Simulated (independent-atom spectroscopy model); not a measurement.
## X-ray fluorescence of SmAlZn

Material: SmAlZn, density 6.294 g/cm³ (from a DFT-relaxed cell). Calculated with the Sherman equation for a thick sample under monochromatic light: primary fluorescence only, ideal detector. Only a fixed set of main lines is modelled (Kα, Kβ; from Sc Lℓ, Lη, Lα, Lβ1-4,6,15, Lγ1-3; from Gd Mα and Mβ, which are rough), and Siegbahn partners within 80 eV are merged at their weighted mean. Lines under 1 keV or 0.3 % are left out.

Input settings:

```yaml
task: "xrf"
elements: ["Sm", "Al", "Zn"]
counts: [1, 1, 1]
density: 6.294   # g/cm^3
photon_energy: 30.0   # keV
incidence_angle: 45   # deg
take_off_angle: 45   # deg
```

Conditions: 30 keV photons, incidence 45°, take-off 45° from the surface.

| energy (keV) | assignment | relative intensity | depth (μm) |
| --- | --- | --- | --- |
| 1.012 | Zn Lα1,2 | 0.34 | 0.62 |
| 4.993 | Sm Lℓ | 1.0 | 3.8 |
| 5.589 | Sm Lη | 0.55 | 5.0 |
| 5.633 | Sm Lα1,2 | 34.5 | 5.1 |
| 6.196 | Sm Lβ4 | 7.1 | 6.4 |
| 6.206 | Sm Lβ1 | 27.6 | 6.4 |
| 6.317 | Sm Lβ3 | 10.9 | 6.7 |
| 6.370 | Sm Lβ6 | 0.44 | 6.8 |
| 6.587 | Sm Lβ2,15 | 8.4 | 7.4 |
| 7.183 | Sm Lγ1 | 3.1 | 4.2 |
| 7.482 | Sm Lγ2,3 | 2.3 | 3.6 |
| 8.631 | Zn Kα1,2 | 100.0 | 4.4 |
| 9.572 | Zn Kβ1,3 | 17.6 | 5.7 |

The depth is the 1/e sampling depth of each line in this geometry.

No peak is listed for Al: its lines are not excited, lie outside the range or fall under the cut.
